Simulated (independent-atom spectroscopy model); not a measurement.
X-ray reflectivity of SrTiO₃ / InP

Calculated: specular X-ray reflectivity by Parratt recursion with Névot-Croce roughness and Henke factors; no beam divergence or background; θ is the grazing angle of incidence, not 2θ. Photon energy 6930.3 eV; layers from the top.

```
 layer  density (g/cm³)  thickness (nm)  roughness of its top (nm)
SrTiO₃             5.07            5.87                       0.54
   InP             4.81       substrate                       0.76
```

```tsv
θ (°)	log₁₀ R
0.1	-0.02
0.15	-0.03
0.2	-0.04
0.25	-0.06
0.3	-0.10
0.35	-0.31
0.4	-0.78
0.45	-1.12
0.5	-1.40
0.55	-1.65
0.6	-1.88
0.65	-2.09
0.7	-2.29
0.75	-2.48
0.8	-2.65
0.85	-2.80
0.9	-2.92
0.95	-3.03
1	-3.12
1.05	-3.21
1.1	-3.29
1.15	-3.37
1.2	-3.45
1.25	-3.54
1.3	-3.63
1.35	-3.73
1.4	-3.84
1.45	-3.95
1.5	-4.05
1.55	-4.16
1.6	-4.26
1.65	-4.36
1.7	-4.45
1.75	-4.53
1.8	-4.61
1.85	-4.68
1.9	-4.74
1.95	-4.81
2	-4.88
2.05	-4.96
```

The reflectivity stays below one half from 0.35° on. Away from its ends the grid shows no minima deeper than 0.02 in log₁₀ R, and log₁₀ R is -5.0 at 2.05°.
